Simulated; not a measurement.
LiF (wurtzite, space group No. 186) under volume change, DFT-HSE06 with PAW potentials, shape and atoms relaxed at each volume.

| V (Å³/atom) | E − E(relaxed) (meV/atom) | P (GPa) | gap on the k-mesh (eV) |
|---|---|---|---|
| 9.087 | 16.6 | 6.36 | 10.46 |
| 9.386 | 7.0 | 3.96 | 10.30 |
| 9.686 | 1.7 | 1.83 | 10.13 |
| 9.985 | 0.0 | 0.00 | 9.96 |
| 10.285 | … | … | … |
| 10.584 | … | … | … |
| 10.884 | 12.3 | -4.07 | 9.50 |

**Question.** Some entries are withheld; supply them.

**Answer.** 
- 10.584, E − E(relaxed) (meV/atom): 5.7
- 10.584, P (GPa): -2.91
- 10.584, gap on the k-mesh (eV): 9.65
- 10.285, E − E(relaxed) (meV/atom): 1.5
- 10.285, P (GPa): -1.56
- 10.285, gap on the k-mesh (eV): 9.80

**Question.** What does a third-order Birch–Murnaghan fit give for V₀, B₀ and B′?

**Answer.** V₀ = 9.99 Å³/atom, B₀ = 56.1 GPa, B′ = 3.9.

**Question.** How does the gap respond to pressure near equilibrium?

**Answer.** dE_g/d ln V ≈ -5.4 eV, so dE_g/dP = −(dE_g/d ln V)/B₀ ≈ 96 meV/GPa (for the gap sampled on this mesh).

Space group P6_3mc (wurtzite). The first step of the workflow began from a Materials Project structure, measured or hypothetical; the Crystallography Open Database copy checked does not list it. It is not the phase usual at ambient conditions (space group No. 225). The HSE06 relaxation kept the symmetry of its start; whether a distortion lowers the energy is not shown.

Potentials: the later of the program's two PAW sets.
